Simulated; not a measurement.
**Computed properties of SiTe**

SiTe:
```yaml
crystal:
  lattice:
    - [5.02171, 0.00000, 0.00000]
    - [0.00000, 5.02171, 0.00000]
    - [0.00000, 0.00000, 4.00545]
  atoms:
    - { symbol: Si, position: [0.00000, 0.50000, 0.34257] }
    - { symbol: Si, position: [0.50000, 0.00000, 0.65743] }
    - { symbol: Te, position: [0.50000, 0.50000, 0.00000] }
    - { symbol: Te, position: [0.00000, 0.00000, 0.00000] }
```

Space group P4/nmm (No. 129); conventional cell a = 5.022 Å, b = 5.022 Å, c = 4.005 Å, α = 90.00°, β = 90.00°, γ = 90.00°.

Method: the unnamed program at the PBE+D3(BJ) level (PAW). Structure relaxed to zero pressure with the same functional. Other levels are named where they apply.

### Cell and energy

```json
{
 "volume_per_atom": "25.25 Å³",
 "density": "5.12 g/cm³",
 "Formation energy from the elements (no fitted shifts)": "41 kJ/mol of atoms"
}
```

### Electronic structure

```json
{
  "electronic_character": "metallic (no gap)",
  "Density of states at the Fermi level": "0.54 states/eV per atom (mean over ±0.08 eV)",
  "Gap with spin–orbit coupling": "none (metallic)"
}
```

The start of the workflow was typed in or built on a structure type; neither database checked (COD, Materials Project) lists it. Its standing as an ambient phase is unchecked. Symmetry was held in the PBE+D3(BJ) relaxation; whether a distortion lowers the energy is not shown. The volume moved by -15 % from the start of the relaxation. Its formation energy is positive at this level, so the cell may be metastable or incomplete. The references are the lowest solids computed at this level, not always the standard phases. Spin–orbit coupling is left out wherever it is not named.

Potentials: the later of the program's two PAW sets.
